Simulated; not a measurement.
### Question
NbP in space group I4_1md (No. 109; Nb on 4a, P on 4a) is relaxed with plane-wave PAW r²SCAN. What lattice parameters of the conventional cell result?

### Answer
a = 3.340 Å, c = 11.450 Å.

### Question
Give the free coordinates with the occupied sites.

### Answer
In one choice of origin and axes:

```json
[
 {"atom": "Nb", "site": "4a", "symmetry": "2mm.", "x": "0.0000", "y": "0.0000", "z": "0.7494"},
 {"atom": "P", "site": "4a", "symmetry": "2mm.", "x": "0.0000", "y": "0.0000", "z": "0.1666"}
]
```

### Question
Is it a metal or does it have a gap at this level?

### Answer
No gap at this level.

The r²SCAN relaxation kept the symmetry of its start. No spin polarisation was allowed. A small band overlap can be real or an error of a semilocal functional. Scalar-relativistic: spin–orbit coupling is off unless named, which matters more the heavier the elements.

Potentials: the later of the program's two PAW sets.
